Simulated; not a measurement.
Crystals of one structure type (CsCl type), relaxed and computed with an electronic-structure code at the PBE level (PAW).

| crystal | a (Å) | ΔH_f (eV/atom) | B₀ by P(V) fit (GPa) |
|---|---|---|---|
| GeMo | 3.126 | 0.13 | 185 |
| GePd | 3.175 | -0.25 | 117 |
| ZrMo | 3.341 | 0.07 | 150 |
| MoPd | … | … | … |
| TeMo | 3.336 | 0.35 | 155 |
| MoW | 3.172 | -0.01 | 280 |
| MoPt | 3.176 | 0.23 | 245 |

**Question.** What belongs in the gaps?

**Answer.** 
- MoPd, a (Å): 3.159
- MoPd, ΔH_f (eV/atom): 0.47
- MoPd, B₀ by P(V) fit (GPa): 212

Constructed cells (a structure type filled with these elements, in neither database checked): GeMo, CsCl type; GePd, CsCl type. Typed or built starts, not in the databases checked: ZrMo, CsCl type; MoPd, CsCl type; TeMo, CsCl type; MoW, CsCl type; MoPt, CsCl type. All cells were relaxed under the symmetry of their starts (and spin orders); stability against distortions was not tested throughout. Rows with no word on spin ran without spin polarisation. Scalar-relativistic: spin–orbit coupling is off unless named, which matters more the heavier the elements.

Potentials: the later of the program's two PAW sets.

Formation energies count from the lowest solids of the elements computed at the same level, not from gases.
